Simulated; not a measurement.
# SiC with Sn replacing Si: gradients before and after relaxing the atoms

Start: a supercell of SiC (wurtzite type, P6_3mc) built from an entry of the Crystallography Open Database (COD), with all atoms left at the host's positions.

```
CELL_PARAMETERS angstrom
6.15200 0.00000 0.00000
-4.61400 7.99168 0.00000
0.00000 0.00000 10.09600
ATOMIC_POSITIONS crystal
Sn 0.16667 0.22222 0.00000
Si 0.16667 0.22222 0.50000
Si 0.16667 0.55556 0.00000
Si 0.16667 0.55556 0.50000
Si 0.16667 0.88889 0.00000
Si 0.16667 0.88889 0.50000
Si 0.66667 0.22222 0.00000
Si 0.66667 0.22222 0.50000
Si 0.66667 0.55556 0.00000
Si 0.66667 0.55556 0.50000
Si 0.66667 0.88889 0.00000
Si 0.66667 0.88889 0.50000
Si 0.33333 0.11111 0.25000
Si 0.33333 0.11111 0.75000
Si 0.33333 0.44444 0.25000
Si 0.33333 0.44444 0.75000
Si 0.33333 0.77778 0.25000
Si 0.33333 0.77778 0.75000
Si 0.83333 0.11111 0.25000
Si 0.83333 0.11111 0.75000
Si 0.83333 0.44444 0.25000
Si 0.83333 0.44444 0.75000
Si 0.83333 0.77778 0.25000
Si 0.83333 0.77778 0.75000
C 0.16667 0.22222 0.19250
C 0.16667 0.22222 0.69250
C 0.16667 0.55556 0.19250
C 0.16667 0.55556 0.69250
C 0.16667 0.88889 0.19250
C 0.16667 0.88889 0.69250
C 0.66667 0.22222 0.19250
C 0.66667 0.22222 0.69250
C 0.66667 0.55556 0.19250
C 0.66667 0.55556 0.69250
C 0.66667 0.88889 0.19250
C 0.66667 0.88889 0.69250
C 0.33333 0.11111 0.44250
C 0.33333 0.11111 0.94250
C 0.33333 0.44444 0.44250
C 0.33333 0.44444 0.94250
C 0.33333 0.77778 0.44250
C 0.33333 0.77778 0.94250
C 0.83333 0.11111 0.44250
C 0.83333 0.11111 0.94250
C 0.83333 0.44444 0.44250
C 0.83333 0.44444 0.94250
C 0.83333 0.77778 0.44250
C 0.83333 0.77778 0.94250
```

Atom numbers follow the list; atoms alike are taken as one site, whose name carries the number of the first.

The numbers come from a DFT calculation (PBE, plane waves and PAW, scalar-relativistic, 420 eV cutoff, Γ-centred 4×3×2 k-points, Fermi–Dirac smearing 0.01 eV).

The largest force at the start is 7.3 eV/Å. Relaxing the ions at fixed cell moves them by 0.211 Å at most (atom 40, C) and 0.066 Å rms.

| site | atom | moved (Å) | first shell before | first shell after | V_zz before (10²¹ V/m²) | η before |
| --- | --- | --- | --- | --- | --- | --- |
| Sn | 1 | 0.047 | 4 C at 1.87–1.94 Å | 4 C at 2.07–2.09 Å | 9.77 | 0.04 |
| Si6 | 6 | 0.023 | 4 C at 1.87–1.94 Å | 4 C at 1.87–1.88 Å | 1.64 | 0.02 |
| Si12 | 12 | 0.028 | 4 C at 1.87–1.94 Å | 4 C at 1.88–1.89 Å | 1.64 | 0.02 |
| Si7 | 7 | 0.025 | 4 C at 1.87–1.94 Å | 4 C at 1.83–1.91 Å | 1.79 | 0.06 |
| Si8 | 8 | 0.029 | 4 C at 1.87–1.94 Å | 4 C at 1.87–1.88 Å | 1.65 | 0.01 |
| Si13 | 13 | 0.078 | 4 C at 1.87–1.94 Å | 4 C at 1.86–1.89 Å | 1.60 | 0.11 |
| Si19 | 19 | 0.077 | 4 C at 1.87–1.94 Å | 4 C at 1.86–1.89 Å | 1.60 | 0.11 |
| Si14 | 14 | 0.027 | 4 C at 1.87–1.94 Å | 4 C at 1.86–1.89 Å | 1.60 | 0.06 |
| Si15 | 15 | 0.078 | 4 C at 1.87–1.94 Å | 4 C at 1.85–1.89 Å | 1.62 | 0.08 |
| Si16 | 16 | 0.036 | 4 C at 1.87–1.94 Å | 4 C at 1.87–1.90 Å | 1.63 | 0.06 |
| Si20 | 20 | 0.030 | 4 C at 1.87–1.94 Å | 4 C at 1.86–1.89 Å | 1.61 | 0.06 |
| C25 | 25 | 0.193 | 3 Si at 1.87 Å, 1 Sn at 1.94 Å | 3 Si at 1.85–1.86 Å, 1 Sn at 2.09 Å | -0.21 | 0.06 |
| C39 | 39 | 0.021 | 4 Si at 1.87–1.94 Å | 4 Si at 1.87–1.89 Å | 0.22 | 0.04 |
| C40 | 40 | 0.211 | 1 Sn at 1.87 Å, 3 Si at 1.87–1.94 Å | 3 Si at 1.85–1.87 Å, 1 Sn at 2.08 Å | -0.40 | 0.91 |
| C43 | 43 | 0.019 | 4 Si at 1.87–1.94 Å | 4 Si at 1.87–1.89 Å | 0.23 | 0.06 |
| C44 | 44 | 0.187 | 3 Si at 1.87–1.94 Å, 1 Sn at 1.87 Å | 3 Si at 1.84–1.86 Å, 1 Sn at 2.07 Å | -0.42 | 0.97 |

**Question.** How do the gradients change?

**Answer.** 

| site | atom | V_zz after | η after | change of V_zz |
| --- | --- | --- | --- | --- |
| Sn | 1 | 2.23 | 0.23 | -7.54 |
| Si6 | 6 | -0.11 | 0.86 | – |
| Si12 | 12 | 0.12 | 0.57 | -1.52 |
| Si7 | 7 | 1.49 | 0.42 | -0.30 |
| Si8 | 8 | -0.071 | 0.31 | -1.72 |
| Si13 | 13 | -0.62 | 0.77 | – |
| Si19 | 19 | -0.62 | 0.71 | – |
| Si14 | 14 | 0.35 | 0.92 | – |
| Si15 | 15 | -0.60 | 0.63 | – |
| Si16 | 16 | -0.48 | 0.87 | – |
| Si20 | 20 | 0.39 | 0.83 | – |
| C25 | 25 | 0.89 | 0.02 | +1.10 |
| C39 | 39 | 0.30 | 0.84 | +0.08 |
| C40 | 40 | 0.76 | 0.32 | +1.16 |
| C43 | 43 | 0.31 | 0.86 | +0.08 |
| C44 | 44 | 0.78 | 0.65 | – |

The largest change of V_zz along a kept axis is on Sn, from 9.77 to 2.23. In per cent, |V_zz| changes by -77 on Sn, -93 to -17 on Si (all sites that start above 0.5, bar those whose gradient vanishes or changes sign or whose main axis turns by over 40°). Where |V_zz| stays above 0.1 and the axes keep their order, η moves most on C39, from 0.04 to 0.84. On C40 V_xx and V_yy change places (or their axes turn by over 50°), so the two values of η hide a larger change. V_zz changes sign on Si8 (axis turned by 29°), C40 (axis turned by 25°), C25 (same axis). On Si6, Si16, Si15, Si20, Si14, Si19, Si13, C44 and 7 more sites (not all in the table) the largest principal value lies along another axis in the second run, so the two V_zz can't be compared directly. The table leaves out 32 of the 48 sites, with |V_zz| up to 1.84; their tensors move by 1.57 at most along any direction. The statements above cover all sites. The host's own positions weren't relaxed first, so part of the change far from the defect can be the host's relaxation.

The defect repeats with the cell of 48 atoms, so it feels its images: sites between two images don't show the values beside a lone defect, and zeros or small values of η there can come from the images' arrangement. C and Si carry a gradient in the pure host already, so the values there aren't the defect's effect alone. Without spin–orbit coupling (the program notes it for Sn) the gradients can shift by some per cent, and by up to a factor of two, as the program warns.
Before: Forces reach 0.8 eV/Å even beyond 5.5 Å from the defect, so the host's positions may themselves be off equilibrium. The cell keeps the host's lattice, where the PBE pressure is 10 GPa. The neighbours have not yet relaxed around the defect (largest force 7.3 eV/Å), so the values at and beside it are those of a strained start, not of the defect in a real crystal.
After: The cell keeps the host's lattice, where the PBE pressure is 8 GPa.

Time and hardware: of two timed runs behind this (inputs of 48 atoms), the shorter took 2.8 min of wall time and the longer 7.7 min, on one thread of Arm Neoverse V2. Launch command: `dft run input.yaml --threads 1 --pin off --max-ram 3072MiB --backend cpu --events-out ev --progress --plain --runs-dir out`. The machines were shared, and the program was a development build.
